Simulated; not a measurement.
## Data sheet: Mg$_{3}$TiNO$_{3}$ (DFT)

Mg$_{3}$TiNO$_{3}$:
```yaml
crystal:
  lattice:
    - [2.95720, 0.00000, 0.00000]
    - [0.00000, 2.95720, 0.00000]
    - [0.00000, 0.00000, 8.58937]
  atoms:
    - { symbol: Ti, position: [0.00000, 0.00000, 0.00000] }
    - { symbol: N, position: [0.50000, 0.50000, 0.00000] }
    - { symbol: Mg, position: [0.50000, 0.50000, 0.25198] }
    - { symbol: O, position: [0.00000, 0.00000, 0.25438] }
    - { symbol: Mg, position: [0.00000, 0.00000, 0.50000] }
    - { symbol: O, position: [0.50000, 0.50000, 0.50000] }
    - { symbol: Mg, position: [0.50000, 0.50000, 0.74802] }
    - { symbol: O, position: [0.00000, 0.00000, 0.74562] }
```

Space group P4/mmm (No. 123); conventional cell a = b = 2.957 Å, c = 8.589 Å, α = β = γ = 90.00°.

Method: the unnamed program at the PBEsol level (PAW). The cell and atoms are relaxed at this level. Other levels are named where they apply.

**Cell and energy**

Volume per atom: 9.39 Å³
Density: 4.04 g/cm³
Formation energy from the elements (no fitted shifts): -2416 meV/atom

**Electronic structure**

Electronic character: metallic (no gap)
Density of states at the Fermi level: 0.17 states/eV per atom (mean over ±0.08 eV)

**Magnetism**

- Magnetic order = non-magnetic (starting moments vanished)

**Mechanics**

Bulk modulus (Birch–Murnaghan fit): 184 GPa
Pressure derivative B′: 4.4
Elastic constants (relaxed ions, GPa): C11 = 407, C12 = 90.5, C13 = 94.8, C33 = 313, C44 = 150, C66 = 146
Mechanical stability: stable (all eigenvalues of C positive)
Hill bulk and shear moduli: 186 and 145 GPa
Young's modulus: 345 GPa
Poisson's ratio: 0.19
Debye temperature from the elastic constants: 932 K

**Phonons**

Highest zone-centre frequency: 608 cm⁻¹
Zone-centre stability: no imaginary mode at Γ

The start of the workflow was typed in or built on a structure type; neither database checked (COD, Materials Project) lists it. Whether it is the stable phase at ambient conditions was not checked. The cell was relaxed with PBEsol under the symmetry of its start. The workflow began spin-polarised and lost its moments. The compound may be a true metal, but semilocal functionals without U, or a wrong spin order, can also close a gap. As this level gives no gap, shear constants depend on the k-mesh and smearing (Fermi–Dirac, 0.1 eV here). As this level gives no gap, phonon frequencies hold no LO–TO term and depend on the k-mesh and smearing (Fermi–Dirac, 0.1 eV here). The references are the lowest solids computed at this level, not always the standard phases (solids in place of the gases).

Potentials: the earlier of the program's two PAW sets. The files were generated under PBE; for other functionals the program regenerates the frozen cores, and for LDA and PBEsol the local potential too.
